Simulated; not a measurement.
According to DFT-LDA with PAW potentials, Ca in the bcc (W type) structure (Im-3m) relaxes to a = 4.216 Å.

Electronic character: metallic (no gap).

The bulk modulus is 18.8 GPa. The relaxed-ion elastic constants in GPa are C11 = 20.3, C12 = 18.4, C44 = 17.6.

This is a known high-temperature phase of the composition, computed here at zero pressure and temperature. The cell was relaxed with LDA under the symmetry of its start; whether a distortion lowers the energy is not shown. The volume moved by -17 % from the start of the relaxation. The volume fell by over 15 % from the filed cell, which may lack light atoms or belong to other conditions. As this level gives no gap, shear constants depend on the k-mesh and smearing (Fermi–Dirac, 0.1 eV here).

Potentials: the earlier of the program's two PAW sets. The files were generated under PBE; for other functionals the program regenerates the frozen cores, and for LDA and PBEsol the local potential too.
